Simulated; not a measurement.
# Profile along the N–V line in VN (rock salt)

VN (rock salt)

```xyz
2
Lattice="0.0000 2.0524 2.0524 2.0524 0.0000 2.0524 2.0524 2.0524 0.0000" Properties=species:S:1:pos:R:3 pbc="T T T"
N      0.0000     0.0000     0.0000
V      2.0524     2.0524     2.0524
```

Fields along a shortest N–V line of a {110} plane (2.05 Å), from N to V, interpolated on the slice's grid (step about 0.2 Å). All values below come from r2SCAN (plane waves to 500 eV, PAW, scalar-relativistic). k mesh 19×19×19. These are valence fields of a PAW run, semicore shells included where kept as valence: close to a nucleus they are smooth pseudo fields. Relaxed VN ends ferromagnetic. The PAW data are the program's earlier set. VN was relaxed with its symmetry unable to fall. The magnetic order is the one the run started from; other orders were not tried.

| distance from N (Å) | valence electron density (e/Å³) | spin density, up minus down (e/Å³) | electron localisation function | ELF of the up spins | ELF of the down spins |
|---|---|---|---|---|---|
| 0.00 | 3.23 | 0.00 | x | x | x |
| 0.10 | 3.32 | -0.01 | x | x | x |
| 0.20 | 3.44 | -0.01 | x | x | x |
| 0.31 | 3.36 | -0.01 | x | x | x |
| 0.41 | 2.94 | -0.01 | 0.64 | 0.64 | 0.64 |
| 0.51 | 2.25 | 0.00 | 0.77 | 0.77 | 0.77 |
| 0.61 | 1.61 | 0.00 | 0.81 | 0.81 | 0.81 |
| 0.72 | 1.15 | 0.00 | 0.79 | 0.79 | 0.79 |
| 0.82 | 0.84 | 0.00 | 0.68 | 0.67 | 0.68 |
| 0.92 | 0.65 | 0.00 | 0.43 | 0.42 | 0.43 |
| 1.02 | 0.58 | 0.01 | 0.19 | 0.19 | 0.20 |
| 1.13 | 0.64 | 0.01 | 0.18 | 0.18 | 0.18 |
| 1.23 | 0.91 | 0.01 | 0.19 | 0.18 | 0.19 |
| 1.33 | 1.66 | 0.02 | 0.33 | 0.31 | 0.35 |
| 1.44 | 3.19 | 0.04 | 0.49 | 0.47 | 0.52 |
| 1.54 | 5.43 | 0.10 | 0.62 | 0.59 | 0.64 |
| 1.64 | 8.17 | 0.18 | 0.69 | 0.67 | 0.71 |
| 1.74 | 11.23 | 0.28 | x | x | x |
| 1.84 | 14.14 | 0.38 | x | x | x |
| 1.95 | 16.23 | 0.45 | x | x | x |
| 2.05 | 16.98 | 0.48 | x | x | x |

x: too close to a nucleus for the ELF to mean much.

Density on the N–V line (2.05 Å) at its midpoint: 0.58 e/Å³. ELF at that point: 0.19.
